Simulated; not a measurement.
Input file for the program:

Input:
```yaml
crystal:
  lattice:
    - [4.087906985, 0.0, 0.0]
    - [0.0, 4.087906985, 0.0]
    - [0.0, 0.0, 4.087906985]
  atoms:
    - { symbol: Sn, position: [0.0, 0.0, 0.0] }
    - { symbol: Ru, position: [0.0, 0.5, 0.5] }
    - { symbol: Ru, position: [0.5, 0.0, 0.5] }
    - { symbol: Ru, position: [0.5, 0.5, 0.0] }
    - { symbol: N, position: [0.5, 0.5, 0.5] }
kpoints:
  mp_grid: { grid: [10, 10, 10] }
basis: { xc_grid: 2 }
hamiltonian:
  xc: pbe
  pseudopotentials: { paw: { folder: ./paw }, kind: paw }
scf:
  occupations: { method: gaussian, width: 0.05 }
relax:
  f_tol: 0.01
  max_steps: 60
  cell: { stress_tol: 0.015 }
output: { eigenvalues: true }
```

Output (shortened):

```
Pseudopotential: Sn, paw, valence charge 14
Pseudopotential: Ru, paw, valence charge 16
Pseudopotential: N, paw, valence charge 5
Functional definition: PBE
Crystal: 5 atoms, lattice volume = 68.313 Å³
Basis set: ecut = 420 eV, 1357 PW (Γ), exchange–correlation on 60×60×60 points (8 copies of the dense FFT grid, shifted against one another)
Bands: 41, of which v1, the nominal top of the filled ones, is band 34 counted from 1 (33 counted from 0)
Symmetry: 48 space group operations
Space group: Pm-3m (ITA 221), of the structure as read, at distance tolerance 4.1e-5 Å
k-points: 56 of 1000
SCF iter   1: F=—  HF=-24045.783357 eV  |F-HF|=—  |Δ(HF+E_count)|=         —  Δρ=1.03e-1  dr2=8.70e0  ethr=3.10e-3  ⟨swp⟩=6.1  Hψ=8476  notcnv=0  defer=1
preconditioner: auto → Kerker (q_TF=auto, 2.719 Å⁻¹)
SCF iter   2: F=—  HF=-24044.174349 eV  |F-HF|=—  |Δ(HF+E_count)|=    1.61e0  Δρ=4.64e-2  dr2=1.94e0  ethr=3.10e-3  ⟨swp⟩=2.1  Hψ=3689  notcnv=0  defer=84
SCF iter   3: F=—  HF=-24043.765311 eV  |F-HF|=—  |Δ(HF+E_count)|=   4.09e-1  Δρ=8.04e-3  dr2=4.06e-2  ethr=2.90e-3  ⟨swp⟩=2.0  Hψ=3178  notcnv=0  defer=84
SCF iter   4: F=—  HF=-24043.761683 eV  |F-HF|=—  |Δ(HF+E_count)|=   3.63e-3  Δρ=1.56e-3  dr2=3.25e-3  ethr=6.06e-5  ⟨swp⟩=2.2  Hψ=4806  notcnv=0  defer=79
SCF iter   5: F=—  HF=-24043.761025 eV  |F-HF|=—  |Δ(HF+E_count)|=   6.58e-4  Δρ=4.99e-4  dr2=2.85e-4  ethr=4.84e-6  ⟨swp⟩=2.3  Hψ=3141  notcnv=0  defer=79
SCF iter   6: F=—  HF=-24043.760950 eV  |F-HF|=—  |Δ(HF+E_count)|=   7.47e-5  Δρ=1.78e-4  dr2=1.73e-5  ethr=4.26e-7  ⟨swp⟩=2.0  Hψ=3188  notcnv=0  defer=79
SCF iter   7: F=—  HF=-24043.760952 eV  |F-HF|=—  |Δ(HF+E_count)|=   1.55e-6  Δρ=3.40e-5  dr2=4.86e-7  ethr=2.58e-8  ⟨swp⟩=2.0  Hψ=3273  notcnv=0  defer=79
SCF iter   8: F=-24043.760952 eV  HF=-24043.760952 eV  |F-HF|=7.39e-10  |Δ(HF+E_count)|=   7.99e-8  Δρ=6.28e-6  dr2=1.78e-8  ethr=1.49e-10  ⟨swp⟩=10.4  Hψ=9561  notcnv=0
SCF 1 converged in 8 iterations: F = -24043.760952 eV  dr2 = 1.78e-8
relax step   1: F+E_penalty+E_count = -24043.76095183 eV  Δ(F+E_penalty+E_count) = +0.000e0 eV  max|allowed force component| = 0.0 eV/Å  Δτ_max = 0.0000 Å  P = +0.047 GPa  Ω = 68.313 Å³  (8 SCF iters, dr2 threshold 1.00e-7 eV, accepted)
Crystal: 5 atoms, lattice volume = 68.333 Å³
iter 1 solved again at ethr=2.13e-9 eV; its pass at ethr=3.10e-3 eV (dr2=1.42e-6 eV) is discarded
SCF iter   1: F=—  HF=-24043.760919 eV  |F-HF|=—  |Δ(HF+E_count)|=         —  Δρ=4.52e-5  dr2=1.44e-6  ethr=2.13e-9  ⟨swp⟩=2.1  Hψ=9428  notcnv=0
preconditioner: auto → Kerker (q_TF=auto, 2.719 Å⁻¹)
SCF iter   2: F=—  HF=-24043.760923 eV  |F-HF|=—  |Δ(HF+E_count)|=   3.79e-6  Δρ=1.94e-5  dr2=2.65e-7  ethr=2.13e-9  ⟨swp⟩=2.0  Hψ=3110  notcnv=0
SCF iter   3: F=—  HF=-24043.760923 eV  |F-HF|=—  |Δ(HF+E_count)|=   4.21e-8  Δρ=4.33e-6  dr2=1.11e-8  ethr=3.95e-10  ⟨swp⟩=2.0  Hψ=2771  notcnv=0
iter 4 did not close the SCF: its close was put off for the readings that it lacked (scf_convergence_deferred on its scf_iter line)
SCF iter   4: F=-24043.760923 eV  HF=-24043.760923 eV  |F-HF|=1.78e-10  |Δ(HF+E_count)|=  5.71e-10  Δρ=7.75e-7  dr2=3.51e-10  ethr=1.65e-11  ⟨swp⟩=2.0  Hψ=2990  notcnv=0
iter 5 did not close the SCF: its close was put off for the readings that it lacked (scf_convergence_deferred on its scf_iter line)
SCF iter   5: F=-24043.760923 eV  HF=-24043.760923 eV  |F-HF|=0.00e0  |Δ(HF+E_count)|=  1.09e-11  Δρ=2.00e-7  dr2=2.99e-11  ethr=1.00e-12  ⟨swp⟩=1.4  Hψ=2344  notcnv=0
SCF iter   6: F=-24043.760923 eV  HF=-24043.760923 eV  |F-HF|=7.28e-12  |Δ(HF+E_count)|=  7.28e-12  Δρ=6.54e-8  dr2=3.51e-12  ethr=1.00e-12  ⟨swp⟩=1.5  Hψ=4908  notcnv=0
SCF 2 converged in 6 iterations: F = -24043.760923 eV  dr2 = 3.51e-12
relax step   2: F+E_penalty+E_count = -24043.76092254 eV  Δ(F+E_penalty+E_count) = +2.929e-5 eV  max|allowed force component| = 0.0 eV/Å  Δτ_max = 0.0000 Å  P = -0.023 GPa  Ω = 68.333 Å³  energy of the carried Pulay correction = -3.081e-5 eV  (6 SCF iters, …
Crystal: 5 atoms, lattice volume = 68.326 Å³
iter 1 solved again at ethr=1.04e-10 eV; its pass at ethr=3.10e-3 eV (dr2=7.00e-8 eV) is discarded
SCF iter   1: F=—  HF=-24043.760929 eV  |F-HF|=—  |Δ(HF+E_count)|=         —  Δρ=1.08e-5  dr2=6.88e-8  ethr=1.04e-10  ⟨swp⟩=2.0  Hψ=9466  notcnv=0
preconditioner: auto → Kerker (q_TF=auto, 2.719 Å⁻¹)
SCF iter   2: F=—  HF=-24043.760933 eV  |F-HF|=—  |Δ(HF+E_count)|=   3.97e-6  Δρ=8.21e-6  dr2=4.66e-8  ethr=1.03e-10  ⟨swp⟩=2.0  Hψ=4164  notcnv=0
SCF iter   3: F=—  HF=-24043.760933 eV  |F-HF|=—  |Δ(HF+E_count)|=   8.17e-9  Δρ=3.47e-6  dr2=4.12e-9  ethr=6.96e-11  ⟨swp⟩=2.0  Hψ=3096  notcnv=0
iter 4 did not close the SCF: its close was put off for the readings that it lacked (scf_convergence_deferred on its scf_iter line)
SCF iter   4: F=-24043.760933 eV  HF=-24043.760933 eV  |F-HF|=4.37e-11  |Δ(HF+E_count)|=  1.60e-10  Δρ=9.75e-7  dr2=2.59e-10  ethr=6.15e-12  ⟨swp⟩=2.0  Hψ=2732  notcnv=0
iter 5 did not close the SCF: its close was put off for the readings that it lacked (scf_convergence_deferred on its scf_iter line)
SCF iter   5: F=-24043.760933 eV  HF=-24043.760933 eV  |F-HF|=1.46e-11  |Δ(HF+E_count)|=  3.64e-11  Δρ=2.23e-7  dr2=2.48e-11  ethr=1.00e-12  ⟨swp⟩=1.0  Hψ=2296  notcnv=0
SCF iter   6: F=-24043.760933 eV  HF=-24043.760933 eV  |F-HF|=1.09e-11  |Δ(HF+E_count)|=  3.64e-12  Δρ=5.00e-8  dr2=2.18e-12  ethr=1.00e-12  ⟨swp⟩=2.1  Hψ=5245  notcnv=0
SCF 3 converged in 6 iterations: F = -24043.760933 eV  dr2 = 2.18e-12
relax step   3: F+E_penalty+E_count = -24043.76093299 eV  Δ(F+E_penalty+E_count) = -1.045e-5 eV  max|allowed force component| = 0.0 eV/Å  Δτ_max = 0.0000 Å  P =  0.000 GPa  Ω = 68.326 Å³  energy of the carried Pulay correction = -2.081e-5 eV  (6 SCF iters, …
Crystal: 5 atoms, lattice volume = 68.326 Å³
iter 1 solved again at ethr=6.21e-8 eV; its pass at ethr=3.10e-3 eV (dr2=4.16e-5 eV) is discarded
SCF iter   1: F=—  HF=-24043.760932 eV  |F-HF|=—  |Δ(HF+E_count)|=         —  Δρ=6.09e-6  dr2=1.26e-8  ethr=6.21e-8  ⟨swp⟩=3.7  Hψ=14391  notcnv=0
preconditioner: auto → Kerker (q_TF=auto, 2.719 Å⁻¹)
SCF iter   2: F=—  HF=-24043.760933 eV  |F-HF|=—  |Δ(HF+E_count)|=   9.09e-7  Δρ=2.73e-6  dr2=2.50e-9  ethr=1.88e-11  ⟨swp⟩=3.0  Hψ=5784  notcnv=0
SCF iter   3: F=—  HF=-24043.760933 eV  |F-HF|=—  |Δ(HF+E_count)|=  4.37e-11  Δρ=1.85e-6  dr2=1.12e-9  ethr=3.73e-12  ⟨swp⟩=1.0  Hψ=2296  notcnv=0
SCF iter   4: F=—  HF=-24043.760933 eV  |F-HF|=—  |Δ(HF+E_count)|=  5.82e-11  Δρ=9.05e-7  dr2=2.71e-10  ethr=1.68e-12  ⟨swp⟩=1.0  Hψ=2296  notcnv=0
SCF iter   5: F=—  HF=-24043.760933 eV  |F-HF|=—  |Δ(HF+E_count)|=  1.46e-11  Δρ=6.95e-7  dr2=1.64e-10  ethr=1.00e-12  ⟨swp⟩=1.0  Hψ=2296  notcnv=0
SCF iter   6: F=—  HF=-24043.760933 eV  |F-HF|=—  |Δ(HF+E_count)|=  3.64e-12  Δρ=5.71e-7  dr2=1.10e-10  ethr=1.00e-12  ⟨swp⟩=1.0  Hψ=2296  notcnv=0
SCF iter   7: F=—  HF=-24043.760933 eV  |F-HF|=—  |Δ(HF+E_count)|=  3.64e-12  Δρ=2.59e-7  dr2=2.28e-11  ethr=1.00e-12  ⟨swp⟩=1.0  Hψ=2296  notcnv=0
SCF iter   8: F=—  HF=-24043.760933 eV  |F-HF|=—  |Δ(HF+E_count)|=  1.09e-11  Δρ=1.33e-7  dr2=6.08e-12  ethr=1.00e-12  ⟨swp⟩=1.0  Hψ=2296  notcnv=0
iter 9 did not close the SCF: its close was put off for the readings that it lacked (scf_convergence_deferred on its scf_iter line)
SCF iter   9: F=-24043.760933 eV  HF=-24043.760933 eV  |F-HF|=3.64e-12  |Δ(HF+E_count)|=    0.00e0  Δρ=7.80e-8  dr2=2.09e-12  ethr=1.00e-12  ⟨swp⟩=1.0  Hψ=2296  notcnv=0
iter 10 did not close the SCF: its close was put off for the readings that it lacked (scf_convergence_deferred on its scf_iter line)
SCF iter  10: F=-24043.760933 eV  HF=-24043.760933 eV  |F-HF|=7.28e-12  |Δ(HF+E_count)|=  3.64e-12  Δρ=4.37e-9  dr2=6.24e-15  ethr=1.00e-12  ⟨swp⟩=1.0  Hψ=2296  notcnv=0
iter 11 did not close the SCF: its close was put off for the readings that it lacked (scf_convergence_deferred on its scf_iter line)
SCF iter  11: F=-24043.760933 eV  HF=-24043.760933 eV  |F-HF|=0.00e0  |Δ(HF+E_count)|=    0.00e0  Δρ=1.90e-9  dr2=1.33e-15  ethr=1.00e-12  ⟨swp⟩=1.0  Hψ=2296  notcnv=0
iter 12 did not close the SCF: its close was put off for the readings that it lacked (scf_convergence_deferred on its scf_iter line)
SCF iter  12: F=-24043.760933 eV  HF=-24043.760933 eV  |F-HF|=3.64e-12  |Δ(HF+E_count)|=    0.00e0  Δρ=6.37e-10  dr2=2.85e-16  ethr=1.00e-12  ⟨swp⟩=1.0  Hψ=2296  notcnv=0
SCF iter  13: F=-24043.760933 eV  HF=-24043.760933 eV  |F-HF|=3.64e-12  |Δ(HF+E_count)|=  3.64e-12  Δρ=1.59e-10  dr2=1.70e-17  ethr=1.00e-12  ⟨swp⟩=1.5  Hψ=4866  notcnv=0
SCF 4 converged in 13 iterations: F = -24043.760933 eV  dr2 = 1.70e-17
relax step   4: F+E_penalty+E_count = -24043.76093299 eV  Δ(F+E_penalty+E_count) = +7.276e-12 eV  max|allowed force component| = 0.0 eV/Å  Δτ_max = 0.0000 Å  P = +0.000 GPa  Ω = 68.326 Å³  stress off target by 3.50e-4 GPa  SCF on the basis re-selected at this …
basis re-selected at this cell: Δ(F+E_penalty+E_count) = +7.276e-12 eV, ΔP = +0.000 GPa vs the last step
the relaxation is at rest under the 48 symmetry operations that the run kept from its start: a minimum is not shown …
SCF converged after 13 iterations
Stability not checked: this state was not tested for a lower state beside it, because too few of the mixer's solves of this state at the end of the SCF gave a …
Free energy (F): -24043.760933 eV
Harris-Foulkes:  -24043.760933 eV  (|F-HF|=3.64e-12)
Internal energy: -24043.757306 eV  (E = F + TS)
E sigma→0 (E₀):  -24043.759120 eV
Entropy (-TS):   -0.003627 eV (-0.725 meV/atom)
Fermi energy:    20.038056 eV
--- Per-component energies (eV) ---
  E_band       = -251.441469
  E_kinetic    = 1686.401636
  E_local      = -5205.728948  (includes V_loc(G=0)·N_el)
  E_nonlocal   = 1428.316318
  E_hartree    = 1926.463807
  E_xc         = -694.270105
  E_vxc        = -799.506441  (∫ρ·V_xc dr)
  E_paw        = -15009.637047  (= ΣΔE_a)
  E_vpaw       = -1213.854981  (= ΣTr[D̂ρ^β])
  E_aug_tail   = 0.003333  (compensation charges beyond the density's cutoff)
  E_ewald      = -8175.306300
  E_smearing   = -0.003627  (= −TS)
  E_closure    = 0.000000  (closes the sum)
  Σ components = -24043.760933   (vs F -24043.760933, Δ=0.00e0)
  [band-id]    e_kinetic+e_local+e_nonlocal+2·e_hartree+e_vxc+e_vpaw+e_augmentation_tail = -251.441469   (vs E_band -251.441469, Δ=7.83e-8)
--- Forces (eV/Å), atoms counted from 1 ---
  atom   1  Sn     0.00000000     0.00000000     0.00000000
  atom   2  Ru     0.00000000     0.00000000     0.00000000
  atom   3  Ru     0.00000000     0.00000000     0.00000000
  atom   4  Ru     0.00000000     0.00000000     0.00000000
  atom   5  N      0.00000000     0.00000000     0.00000000
  max |Σ_I F_I| component: 0.0 eV/Å
--- Stress (GPa, compression-positive) ---
        0.000350       0.000000       0.000000
        0.000000       0.000350       0.000000
        0.000000       0.000000       0.000350
  P = ⅓ Tr σ = 0.0003 GPa (0.003 kbar)
--- Band table (eV; the first three rows and the last of 56) ---
  k-point 0: bands = ["-53.0146", "-52.9389", "-52.9389", "-23.5034", "-23.5034", "-23.5034", "-22.7885", "-22.7885", "-22.7885", "-22.7815", "-22.7815", "-22.7815", "-1.9843", "-1.9843", "-1.9838", "-1.9838", "-1.9838", "1.8271", "9.5701", "14.7530", …
  k-point 1: bands = ["-53.0129", "-52.9405", "-52.9389", "-23.5011", "-23.5011", "-23.5000", "-22.7939", "-22.7898", "-22.7898", "-22.7828", "-22.7828", "-22.7820", "-1.9837", "-1.9832", "-1.9827", "-1.9827", "-1.9813", "1.8852", "9.6526", "14.3610", …
  k-point 2: bands = ["-53.0082", "-52.9452", "-52.9388", "-23.4951", "-23.4951", "-23.4910", "-22.8083", "-22.7947", "-22.7947", "-22.7844", "-22.7844", "-22.7833", "-1.9832", "-1.9804", "-1.9797", "-1.9797", "-1.9734", "2.0436", "9.8859", "13.5368", …
  k-point 55: bands = ["-52.9638", "-52.9638", "-52.9638", "-23.8374", "-23.2717", "-23.2717", "-22.9676", "-22.9676", "-22.9676", "-22.6608", "-22.6608", "-22.6608", "-1.9930", "-1.9930", "-1.9930", "-1.9406", "-1.9406", "3.9989", "10.8652", "10.8652", …
--- Relaxed structure (3 steps of the walk, 3 accepted, 1 SCFs on fresh bases) ---
  F+E_penalty+E_count = -24043.76093299 eV   max|allowed force component| = 0.0 eV/Å   (the final SCF, on the basis selected at the relaxed cell)
  cell:  # Å, volume = 68.3263 Å³
    - [4.088172820533289, 0.0, 0.0]
    - [0.0, 4.088172820533289, 0.0]
    - [0.0, 0.0, 4.088172820533289]
  atoms:
    - { symbol: Sn, position: [0.0, -6.650505352356984e-48, 7.668108901857742e-40] }
    - { symbol: Ru, position: [0.0, 0.5, 0.5] }
    - { symbol: Ru, position: [0.5, 0.0, 0.5] }
    - { symbol: Ru, position: [0.5, 0.5, 7.668108928642931e-40] }
    - { symbol: N, position: [0.5, 0.5, 0.5] }
```

Cost: around 25 core-seconds (rough) on shared cores.

The start of the workflow was typed in or built on a structure type; neither database checked (COD, Materials Project) lists it. Whether it is the stable phase at ambient conditions was not checked. The PBE relaxation kept the symmetry of its start; whether a distortion lowers the energy is not shown. The run is not spin-polarised. Scalar-relativistic: spin–orbit coupling is off unless named, which matters more the heavier the elements.

Potentials: the earlier of the program's two PAW sets.

The program is a plane-wave DFT code.
